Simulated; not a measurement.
TiS$_{2}$ (CdI2 type)

```
TiS2
1.0
    6.62963     0.00000     0.00000
   -1.65741     2.87071     0.00000
    0.00000     0.00000     5.44639
Ti S
2 4
Cartesian
  0.00000   0.00000   0.00000
  3.31482   0.00000   0.00000
  1.65741   0.95690   1.42138
  4.97222   0.95690   1.42138
  0.00000   1.91381   4.02501
  3.31482   1.91381   4.02501
```

The atoms are displaced by Q × the pattern below (from a DFPT mode at M = (0.5, 0.0, 0.0), largest move 1; Q in Å), at fixed cell. (q is in reciprocal vectors of the primitive cell; the cell shown is doubled to hold the pattern.)

| atom | x | y | z |
|---|---|---|---|
| Ti1 | 0.819 | 0.473 | -0.325 |
| Ti2 | -0.819 | -0.473 | 0.325 |
| S3 | -0.045 | -0.026 | -0.633 |
| S4 | 0.045 | 0.026 | 0.633 |
| S5 | 0.045 | 0.026 | 0.633 |
| S6 | -0.045 | -0.026 | -0.633 |

Level of theory: LDA (plane waves to 420 eV, PAW, scalar-relativistic). k mesh 8×16×9 (Γ-centred), Fermi-Dirac smearing 0.05 eV. E stands for the smeared free energy. With partly filled bands, energies and forces of such displacements shift with the k mesh and the smearing. The relaxation of TiS2 began in C2/m and ended in this group. TiS2 is run without spin polarisation. TiS2 was relaxed with its symmetry unable to fall. The zero of ΔE is the undisplaced structure. The last digit holds for this mesh only.

```tsv
Q (Å)	ΔE (meV/cell)
-0.180	1299.8
-0.150	withheld
-0.120	574.2
-0.090	322.4
-0.060	143.1
-0.030	35.7
0.000	0.0
0.030	35.7
0.060	143.1
0.090	322.4
0.120	574.2
0.150	withheld
0.180	1299.8
```

Q: Fit an even polynomial form (powers 2, 4) to the given rows and predict ΔE at Q = 0.150.

A: Least squares on the 11 given rows: ΔE = (39690)·Q² + (13220)·Q⁴, in meV/cell with Q in Å; root-mean-square residual 0.05 meV/cell. At 0.150 the fit gives 899.7 meV/cell; the calculation gives 899.5 meV/cell, so the interpolation is off by 0.2 (+0.0 %). The quadratic term alone would give 893.0 meV/cell.

(A displaced cell: forces are minus the slopes of the energy, force constants its curvatures, and phonons follow from these.)
